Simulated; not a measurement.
Input:

K$_{2}$LiBiCl$_{6}$:
```xyz
10
Lattice="0.0000 5.2100 5.2100 5.2100 0.0000 5.2100 5.2100 5.2100 0.0000" Properties=species:S:1:pos:R:3 pbc="T T T"
K      7.8150     7.8150     7.8150
K      2.6050     2.6050     2.6050
Li     5.2100     5.2100     5.2100
Bi     0.0000     0.0000     0.0000
Cl     2.6851     5.2100     5.2100
Cl     7.7348     5.2100     5.2100
Cl     5.2100     2.6851     5.2100
Cl     5.2100     7.7348     5.2100
Cl     5.2100     5.2100     2.6851
Cl     5.2100     5.2100     7.7348
```

This is the r²SCAN-relaxed structure.

Question: All from r²SCAN in a plane-wave PAW code, unless another level is named. Estimate the Bader charges.

Answer: K +0.91, Li +0.91, Bi +1.77, Cl -0.75 e.

Space group Fm-3m. The workflow started from a Materials Project entry (that database holds measured and hypothetical structures alike); the Crystallography Open Database copy checked does not list it. Its standing as an ambient phase is unchecked. The r²SCAN relaxation kept the symmetry of its start; whether a distortion lowers the energy is not shown. Scalar-relativistic: spin–orbit coupling is off unless named, which matters more the heavier the elements.

Potentials: the later of the program's two PAW sets.
